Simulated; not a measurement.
NiH2Si2:
```yaml
crystal:
  lattice:
    - [3.93036, 0.00000, 0.00000]
    - [-1.96518, 3.40380, 0.00000]
    - [0.00000, 0.00000, 34.00000]
  atoms:
    - { symbol: H, position: [0.33333, 0.66667, 0.44240] }
    - { symbol: Si, position: [0.33333, 0.66667, 0.48643] }
    - { symbol: Ni, position: [0.00000, 0.00000, 0.50000] }
    - { symbol: Si, position: [0.66667, 0.33333, 0.51357] }
    - { symbol: H, position: [0.66667, 0.33333, 0.55760] }
```
Free-standing layer in the xy plane with vacuum along z and no interaction between images.

Relaxed with r²SCAN+D4.

Problem. Tabulate the total density of states from r²SCAN+D4 in a plane-wave PAW code.

Solution. States/eV per cell of 5 atoms, means over 0.25 eV bins, energy of the bin centre from the valence-band maximum.

| E (eV) | total |
|---|---|
| -7.85 | 0.00 |
| -7.60 | 0.00 |
| -7.35 | 0.06 |
| -7.10 | 0.50 |
| -6.85 | 2.16 |
| -6.60 | 2.42 |
| -6.35 | 1.64 |
| -6.10 | 2.10 |
| -5.85 | 2.00 |
| -5.60 | 5.76 |
| -5.35 | 4.13 |
| -5.10 | 2.33 |
| -4.85 | 0.71 |
| -4.60 | 0.19 |
| -4.35 | 0.00 |
| -4.10 | 0.34 |
| -3.85 | 3.05 |
| -3.60 | 2.97 |
| -3.35 | 2.86 |
| -3.10 | 2.04 |
| -2.85 | 9.04 |
| -2.60 | 7.04 |
| -2.35 | 2.46 |
| -2.10 | 6.90 |
| -1.85 | 1.57 |
| -1.60 | 0.44 |
| -1.35 | 0.37 |
| -1.10 | 0.29 |
| -0.85 | 0.24 |
| -0.60 | 0.19 |
| -0.35 | 0.14 |
| -0.10 | 0.05 |
| 0.15 | 0.36 |
| 0.40 | 3.06 |
| 0.65 | 3.34 |
| 0.90 | 1.25 |
| 1.15 | 0.48 |
| 1.40 | 0.82 |
| 1.65 | 1.03 |
| 1.90 | 1.52 |
| 2.15 | 2.41 |
| 2.40 | 1.16 |
| 2.65 | 1.27 |
| 2.90 | 1.37 |
| 3.15 | 4.66 |

Space group P-3m1 (H-capped MSi2 (111) trilayer-type). The layer was typed in or built on a layer type; whether it exists free-standing was not checked. The r²SCAN+D4 relaxation kept the symmetry of its start; whether a distortion lowers the energy is not shown. The workflow began spin-polarised and lost its moments. The cell computed holds one magnetic atom, so no antiferromagnetic order was within reach.

Potentials: the later of the program's two PAW sets.
